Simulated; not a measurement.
CsHgF3:
```
CsHgF3
1.0
    4.57144     0.00000     0.00000
    0.00000     4.57144     0.00000
    0.00000     0.00000     4.57144
Cs Hg F
1 1 3
Cartesian
  0.00000   0.00000   0.00000
  2.28572   2.28572   2.28572
  0.00000   2.28572   2.28572
  2.28572   0.00000   2.28572
  2.28572   2.28572   0.00000
```

Relaxed with PBEsol. Special points in fractions of this cell's reciprocal vectors: Γ (0.000, 0.000, 0.000); X (0.000, 0.500, 0.000); M (0.500, 0.500, 0.000); R (0.500, 0.500, 0.500).

Q: List the band energies nearest the valence-band maximum at these points for plane-wave PAW PBEsol.

A: In eV from the valence-band maximum; about four levels below and three above (degenerate sets whole), none deeper than 8.9 eV; points with the same levels are listed once.

| k | below | above |
|---|---|---|
| Γ | -2.41 -2.41 -2.41 -2.15 -2.15 -2.15 | 0.53 6.50 6.50 |
| X | -2.45 -2.45 -2.04 -1.91 -1.91 | 3.18 6.20 7.25 |
| M | -2.06 -2.05 -2.05 0.00 | 4.18 7.82 8.17 8.17 |
| R | -1.71 -1.71 -1.71 0.00 0.00 | 5.49 5.97 5.97 5.97 |

Space group Pm-3m (cubic perovskite). The first step of the workflow began from a Materials Project structure, measured or hypothetical; the Crystallography Open Database files this formula in space group No. 221, but the cells were not matched. Whether it is the stable phase at ambient conditions was not checked. Symmetry was held in the PBEsol relaxation; whether a distortion lowers the energy is not shown. Scalar-relativistic: spin–orbit coupling is off unless named, which matters more the heavier the elements.

Potentials: the later of the program's two PAW sets.
